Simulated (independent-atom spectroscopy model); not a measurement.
Model calculation of the angle-resolved photoelectron peak ratio of a uniform film on a substrate, with effective attenuation lengths from TPP-2M inelastic mean free paths (nominal band gaps) corrected for elastic scattering by the single-scattering albedo, Dirac-Hartree-Slater cross sections, magic-angle geometry in the dipole approximation. Angles are from the surface normal. Film TiSi₂ (3.63 g/cm³) on GaAs (5.32 g/cm³), photon energy 9251.7 eV, peaks Ti 1s (film) and As 2s (substrate).

Attenuation lengths: 6.62 nm for the film peak in the film, 11.1 nm for the substrate peak in the film and 11.0 nm in the substrate.

Question: The model is R = R∞·[1 − exp(−d/(L_f cos θ))]/exp(−d/(L_s cos θ)), with L_f and L_s the lengths of the film and substrate peaks in the film, and R∞ = 2.127 the ratio of the two bulk signals. How thick is the film?

```csv
emission angle (°),film/substrate ratio
0,0.733
10,0.745
20,0.783
30,0.852
40,0.970
45,1.06
50,1.17
55,1.32
```

Answer: d = 2.2 nm. At normal emission 1 − exp(−d/L_f) = 0.283 and exp(−d/L_s) = 0.820, which gives R ≈ 0.733.
